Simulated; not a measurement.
Sn (β-Sn type, space group No. 141) at seven volumes, LDA in a plane-wave PAW code, shape and atoms relaxed at each. One row is withheld.

| V (Å³/atom) | P (GPa) |
|---|---|
| 23.818 | 7.09 |
| 24.603 | 4.31 |
| 25.388 | 1.97 |
| 26.173 | 0.00 |
| 26.959 | -1.65 |
| 27.744 | ? |
| 28.529 | -4.21 |

Problem. Fit the shown pressures and predict the withheld one.

Solution. Third-order Birch–Murnaghan: P = (3/2)B₀(x^(7/2) − x^(5/2))[1 + (3/4)(B′ − 4)(x − 1)] with x = (V₀/V)^(2/3). Least squares on the six rows gives V₀ = 26.175 Å³/atom, B₀ = 59.99 GPa, B′ = 4.77. At V = 27.744, x = 0.9619 and P = -3.04 GPa. The run itself gave -3.04 GPa.

Space group I4_1/amd (β-Sn type). Symmetry was held in the LDA relaxation. Scalar-relativistic: spin–orbit coupling is off unless named, which matters more the heavier the elements.

Potentials: the earlier of the program's two PAW sets. The files were generated under PBE; for other functionals the program regenerates the frozen cores, and for LDA and PBEsol the local potential too.
